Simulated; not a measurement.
B2C:
```
B2C
1.0
    3.93299     0.00000     0.00000
    0.00000     3.93299     0.00000
    0.00000     0.00000    28.00000
C B
2 4
Direct
  0.00000   0.00000   0.50000
  0.50000   0.50000   0.50000
  0.15459   0.65459   0.51913
  0.84541   0.34541   0.51913
  0.65459   0.84541   0.48087
  0.34541   0.15459   0.48087
```
The layer is periodic in x and y and isolated along z.

In-plane strain on the PBE-relaxed layer, atoms relaxed; PBE in a plane-wave PAW code. Strained cells keep their symmetry and size, so buckling under compression is not allowed; words on stability below refer to the unstrained layer.

| strain x / y (%) | ΔE (meV/atom) | tension xx (N/m) | tension yy (N/m) | thickness (Å) |
|---|---|---|---|---|
| -4 / -4 | 48.1 | -8.04 | -8.04 | 1.21 |
| -2 / -2 | 11.6 | -3.75 | -3.75 | 1.14 |
| -1 / 0 | 0.7 | -0.88 | -0.87 | 1.09 |
| 0 / 0 | 0.0 | 0.00 | 0.00 | 1.07 |
| 1 / 0 | … | … | … | … |
| 2 / 2 | … | … | … | … |
| 4 / 4 | 41.9 | 6.05 | 6.05 | 0.91 |

**Question.** Complete the blanks.

**Answer.** 
- 2 / 2, ΔE (meV/atom): 10.9
- 2 / 2, tension xx (N/m): 3.25
- 2 / 2, tension yy (N/m): 3.25
- 2 / 2, thickness (Å): 1.00
- 1 / 0, ΔE (meV/atom): 0.8
- 1 / 0, tension xx (N/m): 0.95
- 1 / 0, tension yy (N/m): 0.80
- 1 / 0, thickness (Å): 1.05

Space group P-42_1m (buckled pentagonal (penta-graphene)-type). The layer was typed in or built on a layer type; whether it exists free-standing was not checked. The PBE relaxation kept the symmetry of its start; its stability against distortions is not shown here.

Potentials: the later of the program's two PAW sets.
